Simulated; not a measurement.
# Sc₂In: a first pass over candidate cells

The calculation used DFT PBE, scalar-relativistic, plane waves, PAW. Each cell gets a short relaxation within its symmetry: 420 eV, a coarse mesh through Γ, smearing of 0.2 eV, at most 16 steps to 0.08 eV/Å and 0.8 GPa. No spin polarisation. Energies are free energies per atom, good to about 0.1 eV/atom between metallic cells, end volumes are rough, and groups of ends are read at 0.1 Å.

The candidates are structure types from databases with the species swapped, cells proposed by chemical analogy and random cells on Wyckoff sites, with guessed sizes.

```tsv
#	made from	sites	V start (Å³/atom)
1	proposed by analogy (Pnma)	Sc 4c, 4c; In 4c	21.0
2	proposed by analogy (I4/mmm)	Sc 4e; In 2a	21.0
3	PbBr2 cell (P4_2/mnm)	Sc 4f; In 2a	24.2
4	random sites (R-3m)	Sc 6c; In 3b	22.3
5	random sites (P6/mmm)	Sc 2d; In 1b	25.6
6	TmMg2 cell (P-3m1)	Sc 2d; In 1b	27.2
7	proposed by analogy (I4/mcm)	Sc 8h; In 4a	21.0
8	EuGa2 cell (P6/mmm)	Sc 2d; In 1a	22.7
9	random sites (P4_2/mmc)	Sc 2d, 2e; In 2f	22.4
10	In2Bi cell (P-6m2)	Sc 1b, 1c; In 1f	22.1
11	proposed by analogy (P4/nmm)	Sc 2a, 2c; In 2c	21.0
12	random sites (P4mm)	Sc 2c; In 1a	20.5
13	random sites (P6/mmm)	Sc 2c; In 1a	24.2
14	In2Au cell (Fm-3m)	Sc 8c; In 4a	20.1
15	random sites (P4/mmm)	Sc 2f; In 1a	22.3
16	random sites (F-43m)	Sc 16e; In 4c, 4b	21.0
17	Cu2O cell (Pn-3m)	Sc 4b; In 2a	23.2
18	random sites (P6_3/mmc)	Sc 4f; In 2c	25.7
19	YbAl2 cell (Fd-3m)	Sc 16c; In 8b	24.1
20	proposed by analogy (Immm)	Sc 4i; In 2a	21.0
21	random sites (P4/mmm)	Sc 1c, 1a; In 1b	25.5
22	MgIn2 cell (P-6m2)	Sc 2g, 1e, 1b; In 2i	22.5
23	proposed by analogy (P6_3/mmc)	Sc 2d, 2a; In 2c	21.0
24	Co2Ge cell (P6_3/mmc)	Sc 2d, 2a; In 2c	18.0
25	PtO2 cell (P-3m1)	Sc 2d; In 1a	21.6
26	As2Ru cell (Pnnm)	Sc 4g; In 2a	17.2
27	random sites (P-6m2)	Sc 1b, 1f; In 1a	22.7
28	random sites (P4/mmm)	Sc 2e; In 1a	23.0
```

Question: What does the screen give?

Answer: The lowest end has space group P6_3/mmc (No. 194) and 23.4 Å³/atom; candidates 23 and 24 both fall into it. The lowest start before relaxing, candidate 23, is one of them. 2 other ends lie within 0.1 eV/atom of it, so the top isn't resolved yet.

```tsv
#	E start (eV/atom)	E end (eV/atom)	end group	V end (Å³/atom)	finished	same end as
23	0.06	0.00	P6_3/mmc	23.4	yes	-
24	0.38	0.00	P6_3/mmc	23.2	yes	23
1	0.10	0.03	Pnma	23.6	yes	-
2	0.15	0.07	I4/mmm	23.5	yes	-
11	0.26	0.12	P4/nmm	24.3	yes	-
20	0.19	0.13	Immm	23.4	yes	-
25	1.65	0.17	P-3m1	23.8	yes	-
10	0.24	0.18	P-6m2	24.0	yes	-
7	0.35	0.19	I4/mcm	24.8	yes	-
22	0.25	0.20	P-6m2	24.6	yes	-
8	1.17	0.25	P6/mmm	22.6	yes	-
6	0.38	0.25	P6/mmm	22.7	yes	8
18	1.88	0.26	P6_3/mmc	24.2	stopped early	-
4	0.83	0.33	Fm-3m	27.3	yes	-
14	0.90	0.33	Fm-3m	27.4	yes	4
26	1.75	0.38	Immm	21.5	stopped early	-
12	0.96	0.42	P4/mmm	27.4	yes	-
28	1.26	0.43	P4/mmm	27.5	yes	12
16	0.68	0.44	Fd-3m	24.4	yes	-
19	0.44	0.44	Fd-3m	24.1	yes	16
9	1.12	0.55	P4_2/mmc	26.6	stopped early	-
5	1.44	0.57	P6/mmm	25.3	yes	-
13	1.99	0.57	P6/mmm	25.3	yes	5
3	1.05	0.66	P4_2/mnm	30.8	yes	-
21	1.35	1.06	P4/mmm	31.0	yes	-
15	2.48	1.08	P4/mmm	32.9	yes	-
17	2.85	1.48	Pn-3m	38.8	yes	-
27	2.36	1.71	P-6m2	38.1	yes	-
```

Energies count from the lowest end; groups are read at 0.1 Å. Cells stopped early, at the step cap or the time limit, are upper bounds. Ends are matched loosely, so a merged end can be a slightly distorted copy, and ends listed apart can be strained forms of one structure.

The runs shown took about 10 CPU minutes on Intel(R) Xeon(R) Platinum 8488C (Sapphire Rapids), a shared host. Some structure types and database cells were kept out of the candidates from the start, so a known form may be missing.
